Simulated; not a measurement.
ZnSnN2:
```xyz
4
Lattice="1.6014 0.9245 5.2128 -1.6014 0.9245 5.2128 0.0000 -1.8491 5.2128" Properties=species:S:1:pos:R:3 pbc="T T T"
Sn     0.0000     0.0000     0.0000
Zn     0.0000     0.0000     7.8192
N      0.0000     0.0000     3.9632
N      0.0000     0.0000    11.6752
```

Relaxed with PBE. Special points in fractions of this cell's reciprocal vectors: Γ (0.000, 0.000, 0.000); T (0.500, 0.500, 0.500); H2 (0.812, 0.188, 0.500); H0 (0.500, -0.188, 0.188); L (0.500, 0.000, 0.000); S0 (0.344, -0.344, 0.000); S2 (0.656, 0.000, 0.344); F (0.500, 0.000, 0.500).

List the band energies nearest the valence-band maximum at these points for PBE in a plane-wave PAW code.

In eV from the valence-band maximum; about four levels below and three above (degenerate sets whole), none deeper than 8.9 eV; points with the same levels are listed once.

```
k                           below           above
--  -----------------------------  --------------
Γ   -0.93 -0.93 -0.75 -0.18 -0.18  0.45 3.38 7.81
T         -0.60 -0.60 -0.56 -0.56  2.96 3.61 7.59
H2        -4.04 -3.42 -1.47 -1.40  3.77 4.33 7.00
L         -2.61 -2.55 -2.06 -1.27  2.92 4.04 6.81
S0        -4.63 -3.26 -1.70 -1.29  3.60 4.95 6.64
F         -3.01 -2.72 -0.12 -0.08  0.62 3.58 7.46
```

Space group R-3m. The cell is a constructed one: a structure type filled with these elements; neither database checked (COD, Materials Project) lists it. Whether it is the stable phase at ambient conditions was not checked. The PBE relaxation kept the symmetry of its start; its stability against distortions is not shown here. Spin–orbit coupling is left out wherever it is not named.

Potentials: the later of the program's two PAW sets.
